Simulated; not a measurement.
Computed with an electronic-structure code (plane waves, PAW, 420 eV cutoff): LDA, scalar-relativistic, no spin polarisation, 8×8×8 k-mesh, Gaussian smearing of 0.05 eV. The datasets are the program's generated set soft_2.

The calculation on XSb, where X is one element, gave:

- Space group: Fm-3m (No. 225)
- Conventional cell: a = 6.258 Å, b = 6.258 Å, c = 6.258 Å, α = 90.00°, β = 90.00°, γ = 90.00°
- Volume: 30.64 Å³/atom
- Band gap: zero (metallic)
- Density of states at the Fermi level: 0.75 states/(eV·atom)
- f electrons (orthogonalised atomic orbitals): X 0.57
- Formation energy from the elements (0 K, uncorrected): -0.90 eV/atom

Sites: X on 4b, Sb on 4a.

Question: Which element is X?
A. Ac
B. Ra
C. Pa
D. Th

Answer: D. X is Th, so the compound is ThSb.

The start was a prototype's sites filled with these elements; the Crystallography Open Database holds the compound in this structure.

Spin–orbit coupling, which matters for such heavy elements, is left out. The cell is a metal with an odd number of electrons, and spin polarisation wasn't tried.

Run time: the LDA single point behind this (2 atoms in its input) took 3.4 s (wall time) on 4 threads (processor not recorded). The program was a development build.
